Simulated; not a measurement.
The relaxed structure here is a generated cell of P: the first start was made by placing the elements on the sites of a structure type, and the end was not matched to a known phase here, so it may be hypothetical. Known forms of P include space group No. 64.

A relaxed structure of P. Space group I4/mmm (No. 139). Computed with PBEsol (plane waves to 420 eV, PAW, scalar-relativistic).

Space group I4/mmm (No. 139); a = b = 3.4373 Å, c = 4.8619 Å, α = β = γ = 90.00°

| atom | site | symmetry | x | y | z |
|---|---|---|---|---|---|
| P | 4e | 4mm | 0.0000 | 0.0000 | 0.2638 |
(The calculation used a cell of 2 atoms; values per cell refer to that cell.)

For P, the volume per atom is 14.36 Å³ and the density is 3.58 g/cm³. The band gap is zero (metallic) and the density of states at the Fermi level comes out as about 0.35 states/eV/atom (0.05 eV Fermi–Dirac broadening, 19×19×19 k-mesh). The shortest distances is P–P 2.30 Å and the k-mesh comes out as 19×19×19.

Band energies at high-symmetry points (eV from the Fermi level; labels of this space group; no spin-orbit coupling), from −5 eV up to 1.2 eV:

```
point                      energies
-----  ----------------------------
Γ           -2.49 -2.27 -2.27 -1.60
X                              0.48
P                        -0.38 1.13
N      -2.25 -1.73 -1.25 -0.73 1.05
M                              0.64
S                       -4.78 -3.56
S0                      -4.78 -3.56
R                         0.37 0.38
```

No spin polarisation in the result.

The run could not lose the symmetry of its start: the end is stationary, and may be a saddle point rather than a minimum.

It was reached from a disturbed copy of a Pm-3m (No. 221) cell (simple cubic type). The two lie too close in energy to be ranked here: going from a 16×16×16 to a 19×19×19 k-mesh alone shifts the simple cubic cell by about 0.02 eV/atom, as much as the difference between them.
